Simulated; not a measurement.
B6P:
Space group R-3m, hexagonal axes (No. 166); a = b = 5.9793 Å, c = 11.8286 Å, α = β = 90.00°, γ = 120.00°

```tsv
atom	site	symmetry	x	y	z
B	18h	.m	0.1555	0.3109	0.0284
B	18h	.m	0.2092	0.1046	0.1174
P	6c	3m	0.0000	0.0000	0.4051
```
(The calculation used a cell of 14 atoms; values per cell refer to that cell.)

Relaxed with r²SCAN.

Question: Give the optical modes at the zone centre with their infrared and Raman activity from DFPT, r²SCAN (plane waves, PAW).

Answer: Transverse frequencies, without the LO–TO term; a row sums one degenerate level.

```tsv
ω (cm⁻¹)	degeneracy	IR ((D/Å)²/amu)	Raman (Å⁴/amu)	activity
342	1	2.38	0	IR
376	2	0.00	18	Raman
429	1	0.00	0	silent
467	2	0.90	0	IR
474	1	0.00	190	Raman
507	2	1.66	0	IR
529	2	0.00	32	Raman
565	1	0.00	0	silent
616	1	0.81	0	IR
617	2	0.85	0	IR
648	1	0.00	49	Raman
726	2	0.00	61	Raman
765	2	0.00	43	Raman
774	1	0.00	60	Raman
779	2	2.00	0	IR
813	2	0.00	24	Raman
820	1	0.00	0	silent
824	2	0.45	0	IR
868	1	0.00	0	silent
872	1	2.16	0	IR
935	1	1.53	0	IR
993	2	2.41	0	IR
1000	2	0.00	110	Raman
1002	1	0.00	280	Raman
1036	1	0.00	1500	Raman
1061	2	0.00	270	Raman
```

Question: How high does the top mode go among those that the LO–TO term moves?

Answer: 995 cm⁻¹ for q along x, 995 cm⁻¹ for q along y, 937 cm⁻¹ for q along z.

The first step of the workflow began from a Materials Project structure, measured or hypothetical; the Crystallography Open Database copy checked does not list it. Its standing as an ambient phase is unchecked. The r²SCAN relaxation kept the symmetry of its start; phonons on a q-mesh show no instability.

Potentials: the earlier of the program's two PAW sets.
